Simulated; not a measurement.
Si: structures and their energies

47 relaxations of Si ended in 17 distinct structures; the lowest 14 are listed. These are r2SCAN (plane waves to 500 eV, PAW, scalar-relativistic) values and carry that method's errors.

```csv
#,space group,Pearson,type,E − E(lowest) (eV/atom),V (Å³/atom),"gap (eV, no SOC)",coordination,runs ending here
1,Fd-3m,cF8,diamond type,0.000,20.17,0.78,Si 4 (tetrahedral),6
2,P6₃/mmc,hP4,AFLOW prototype A_hP4_194_f (as in C),0.013,20.16,0.61,–,2
3,P4₃2₁2,tP12,AFLOW prototype A_tP12_96_ab (as in Si),0.206,18.36,1.47,–,1
4,P6₃/mmc,hP6,AFLOW prototype A_hP6_194_h (as in C),0.362,26.66,0.25,–,2
5,I4₁/amd,tI4,–,0.43,15.24,0.00,–,1
6,P6/mmm,hP1,"AFLOW prototype A_hP1_191_a (A_f, as in Sn)",0.44,14.94,0.00,–,7
7,Cmce,oS8,"AFLOW prototype A_oC8_64_f (A11, as in Ga)",0.46,16.83,0.00,–,1
8,Pm-3m,cP1,simple cubic type,0.47,16.14,0.00,Si 6 (octahedral),4
9,Pmmm,oP3,–,0.51,17.88,0.00,–,2
10,R-3m,hR12,–,0.61,18.40,0.00,–,1
11,R-3m,hR2,–,0.64,14.43,0.00,–,1
12,P6/mmm,hP4,–,0.66,14.54,0.00,–,1
13,I4/mmm,tI2,AFLOW prototype A_tI2_139_a (A_a),0.67,14.06,0.00,–,1
14,P6₃/mmc,hP2,hcp (Mg type),0.69,13.69,0.00,Si 12 (anticuboctahedral),7
```

Coordination numbers (neighbours up to the widest gap in distance over summed covalent radii, below 1.35; n+m marks a second, longer set). Fd-3m, cF8, diamond type is the lowest of the structures calculated here.

```cif
data_Si8
_chemical_formula_sum 'Si8'
_space_group_name_H-M_alt 'Fd-3m :1'
_space_group_IT_number 227
_space_group_name_Hall 'F 4d 2 3 -1d'
_cell_length_a 5.44456
_cell_length_b 5.44456
_cell_length_c 5.44456
_cell_angle_alpha 90.000
_cell_angle_beta 90.000
_cell_angle_gamma 90.000
loop_
_atom_site_label
_atom_site_type_symbol
_atom_site_symmetry_multiplicity
_atom_site_Wyckoff_symbol
_atom_site_fract_x
_atom_site_fract_y
_atom_site_fract_z
_atom_site_occupancy
Si1 Si 8 a 0.00000 0.00000 0.00000 1
```
(The calculation used a cell of 2 atoms; values per cell refer to that cell.)

Probably no minimum, since a slightly shaken restart fell lower: Pm-3m, cP1, simple cubic type (by 0.04 eV/atom, to P6/mmm); I4/mmm, tI2, AFLOW prototype A_tI2_139_a (A_a) (by 0.23 eV/atom, to P6/mmm).  1 generated cell of layers, chains or molecules, poorly bound without dispersion, is left out. Each run could gain symmetry but not lose that of its start, so entries can be saddle points. Fd-3m, cF8, diamond type is silicon's phase at ambient conditions; the others come from generated cells (placed on structure types, drawn at random, substituted or restacked). Some of these are known phases too: I4₁/amd, tI4 (β-tin type), P6/mmm, hP1 (simple hexagonal) and P6₃/mmc, hP2 (hcp) form under high pressure, and P6₃/mmc, hP4 (hexagonal diamond) is a metastable form. Static energies at zero pressure. No spin polarisation in the result. Gaps of cells over 8 atoms come from the SCF mesh and high-symmetry points alone.
